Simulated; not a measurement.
# Formation energy of BaPtSb-type AcAgSi

Computed with an electronic-structure code (plane waves, PAW, 600 eV cutoff): PBEsol, scalar-relativistic, no spin polarisation, 8×8×8 k-mesh, Gaussian smearing of 0.05 eV. The datasets are the program's generated set soft_2.

The cell came from substitution into a structure type; whether the compound takes it is for experiment to say.

It takes space group P-6m2 (No. 187, hexagonal). Conventional cell: a = 4.422 Å, b = 4.422 Å, c = 4.384 Å, α = 90.00°, β = 90.00°, γ = 120.00°. Around Ac (site symmetry -6m2) lie 6 Ag at 3.36 Å and 6 Si at 3.36 Å. Ag (site symmetry -6m2) is surrounded by 3 Si at 2.55 Å. Si (site symmetry -6m2) is surrounded by 3 Ag at 2.55 Å. (Shells end 15 % past the nearest neighbour.)

The elements were computed in their standard states with the same datasets, cutoff and functional (metals past bismuth relaxed, though not below 94.5 % of their measured volumes, the rest of the way estimated from pressure and bulk modulus). Absolute energies hang on the potentials; compare differences alone.

Energy of the relaxed cell (3 atoms, smearing extrapolated to zero): -24003.668 eV. Elements, in eV/atom: Ac -15858.377, Ag -7522.251, Si -621.493.

What is the formation energy?

[-24003.668 − (1 × -15858.377 + 1 × -7522.251 + 1 × -621.493)] / 3 = -0.52 eV/atom, or -50 kJ per mole of atoms.

The value is for 0 K, without zero-point energy. A negative value shows stability against the elements alone, not against other compounds or structures.

No spin–orbit coupling, a notable omission for heavy elements.

Wall-clock times with 3 atoms in the input, where recorded: PBEsol fixed-volume relaxation (4 runs), 19 to 21 s each; PBEsol single point, 38 s. They ran on 4 threads (processor not recorded). Launch command: `dft run input.yaml --threads 4 --pin off --max-ram 4096MiB --backend cpu --events-out ev --progress --plain --runs-dir out`. This isn't a like-for-like benchmark. The program was a development build.
